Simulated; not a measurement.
ScAg$_{3}$:
```cif
data_Ag3Sc
_chemical_formula_sum 'Ag3 Sc1'
_space_group_name_H-M_alt 'Pm-3m'
_space_group_IT_number 221
_space_group_name_Hall '-P 4 2 3'
_cell_length_a 4.15765
_cell_length_b 4.15765
_cell_length_c 4.15765
_cell_angle_alpha 90.000
_cell_angle_beta 90.000
_cell_angle_gamma 90.000
loop_
_atom_site_label
_atom_site_type_symbol
_atom_site_symmetry_multiplicity
_atom_site_Wyckoff_symbol
_atom_site_fract_x
_atom_site_fract_y
_atom_site_fract_z
_atom_site_occupancy
Ag1 Ag 3 c 0.00000 0.50000 0.50000 1
Sc1 Sc 1 a 0.00000 0.00000 0.00000 1
```

Relaxed with PBEsol.

**Question.** Decompose the optical modes at the zone centre into irreducible representations, and say which are infrared and Raman allowed.

**Answer.** Point group m-3m: Γ_opt = 2T1u + T2u. Infrared: T1u. Raman: none.

**Question.** Assign frequencies (DFPT, plane-wave PAW PBEsol).

**Answer.** T2u 95, T1u 108, T1u 190 cm⁻¹.

The start of the workflow was typed in or built on a structure type; neither database checked (COD, Materials Project) lists it. Its standing as an ambient phase is unchecked. The PBEsol relaxation kept the symmetry of its start; of distortions, only those at the zone centre were tested. The run is not spin-polarised. As this level gives no gap, phonon frequencies hold no LO–TO term and depend on the k-mesh and smearing (Fermi–Dirac, 0.1 eV here).

Potentials: the earlier of the program's two PAW sets. The files were generated under PBE; for other functionals the program regenerates the frozen cores, and for LDA and PBEsol the local potential too.
